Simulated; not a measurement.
VO₂ (rutile, space group No. 136) at seven volumes, PBE (plane waves, PAW), shape and atoms relaxed at each. One row is withheld.

```csv
V (Å³/atom),P (GPa)
9.044,?
9.342,16.33
9.641,7.44
9.939,0.00
10.237,-6.14
10.535,-11.06
10.833,-14.75
```

Q: Fit the shown pressures and predict the withheld one.

A: P = (3/2)B₀(x^(7/2) − x^(5/2))[1 + (3/4)(B′ − 4)(x − 1)] with x = (V₀/V)^(2/3). Least squares on the six rows gives V₀ = 9.936 Å³/atom, B₀ = 222 GPa, B′ = 5.88. At V = 9.044, x = 1.0647 and P = 27.51 GPa. The run itself gave 26.84 GPa.

Space group P4_2/mnm (rutile). This is a known high-temperature phase of the composition, computed here at zero temperature. The PBE relaxation kept the symmetry of its start; whether a distortion lowers the energy is not shown. The final state is ferromagnetic, chosen from 5 collinear starts compared on coarse meshes (ties went to the first, and starts can fall back to one state), not a proven ground state. No Hubbard U is applied.

Potentials: the later of the program's two PAW sets.
